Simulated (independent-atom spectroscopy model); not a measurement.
Microprobe k-ratios of Sc₃NiC₄

Material: Sc₃NiC₄, density 4.491 g/cm³ (from a DFT-relaxed cell). k-ratios are calculated against notional pure-element standards by Monte Carlo with 8000 tracks; absorption is included, secondary fluorescence is not, and H to Be give no line. Absorption of lines under 1 keV comes from tables that are poor there, so their k-ratios are uncertain by tens of per cent; lines near an edge of the matrix are ill-defined too.

Input settings:

```yaml
task: "epma"
elements: ["Sc", "Ni", "C"]
counts: [3, 1, 4]
density: 4.491   # g/cm^3
beam_energy: 20.0   # keV
take_off_angle: 52.5   # deg
```

Beam 20 keV at normal incidence, take-off angle 52.5°.

```
 line  mass share (%)  k-ratio  k / mass fraction  escaping fraction  mean depth (nm)
Sc Kα            55.8    0.525               0.94               0.95              580
Ni Kα            24.3    0.223               0.92               0.96              490
 C Kα            19.9   0.0934               0.47               0.14              710
```

Run: 1.0 s of CPU time on 1 thread of Intel(R) Xeon(R) Processor @ 2.60GHz (shared host), peak memory 0.87 GiB. The time includes the standards where they had not yet been cached.
